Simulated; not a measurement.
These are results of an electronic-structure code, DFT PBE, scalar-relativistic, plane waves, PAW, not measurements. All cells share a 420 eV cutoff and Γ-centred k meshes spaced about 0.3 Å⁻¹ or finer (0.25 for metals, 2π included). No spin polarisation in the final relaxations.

These are static total energies at zero pressure. All come from trial cells, and lower structures may exist.

Question: Which of these relaxed structures of Ta3Sb is the lowest in energy?
A.

```
CELL_PARAMETERS angstrom
5.92776 0.00000 0.00000
-2.96388 5.13359 0.00000
0.00000 0.00000 4.97885
ATOMIC_POSITIONS crystal
Ta 0.84149 0.15851 0.25000
Ta 0.31701 0.15851 0.25000
Ta 0.84149 0.68299 0.25000
Ta 0.68299 0.84149 0.75000
Ta 0.15851 0.31701 0.75000
Ta 0.15851 0.84149 0.75000
Sb 0.33333 0.66667 0.25000
Sb 0.66667 0.33333 0.75000
```

B.

```
CELL_PARAMETERS angstrom
4.21438 0.00000 0.00000
0.00000 4.21438 0.00000
0.00000 0.00000 4.21438
ATOMIC_POSITIONS crystal
Ta 0.50000 0.50000 0.00000
Ta 0.00000 0.50000 0.50000
Ta 0.50000 0.00000 0.50000
Sb 0.00000 0.00000 0.00000
```

C.

```
CELL_PARAMETERS angstrom
5.29717 0.00000 0.00000
0.00000 5.29717 0.00000
0.00000 0.00000 5.29717
ATOMIC_POSITIONS crystal
Ta 0.25000 0.00000 0.50000
Ta 0.50000 0.75000 0.00000
Ta 0.75000 0.00000 0.50000
Ta 0.50000 0.25000 0.00000
Ta 0.00000 0.50000 0.75000
Ta 0.00000 0.50000 0.25000
Sb 0.00000 0.00000 0.00000
Sb 0.50000 0.50000 0.50000
```

Answer: C. It has the A15 type, space group Pm-3n (No. 223); the next, B, with the Cu3Au (L1_2) type, space group Pm-3m (No. 221), lies 117 meV/atom higher. Counting Ta atoms around Sb (those within 1.25 times the shortest such distance or 1.15 times the sum of covalent radii, 1.27 where that leaves under three), the lowest and the next both have Sb 12.

Spin–orbit coupling, which can matter for Sb and Ta, is left out. With atoms moved at random, Pm-3n came back. Without a clear test, and held by symmetry: Pm-3m and P6_3/mmc. The Pm-3n cell has the structure into which a cell as deposited in COD relaxes. Some candidate types were left out of the draw beforehand, so a known form may be missing.

Cost: 8 of the runs behind this (PBE cell relaxation; inputs of 4 to 8 atoms) took 12 s to 2.9 min of wall time each (median 62 s), on one thread of Arm Neoverse V2. Launch command: `dft run input.yaml --threads 1 --pin off --max-ram 2560MiB --backend cpu --events-out ev --progress --plain --runs-dir out`. The hosts were shared, and the program was a development build.
